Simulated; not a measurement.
W (bcc (W type)), relaxed and computed with several functionals (plane waves, PAW).

| functional | a (Å) |
|---|---|
| r²SCAN | 3.169 |
| PBE | 3.184 |
| LDA | 3.136 |
| PBE+D3(BJ) | ___ |

### Question
What belongs in the gaps?

### Answer

- PBE+D3(BJ), a (Å): 3.160

All cells were relaxed under the symmetry of their starts (and spin orders); stability against distortions was not tested throughout. Rows with no word on spin ran without spin polarisation. Spin–orbit coupling is left out wherever it is not named.

Potentials: the earlier of the program's two PAW sets. The files were generated under PBE; for other functionals the program regenerates the frozen cores, and for LDA and PBEsol the local potential too.

The program is a plane-wave DFT code.
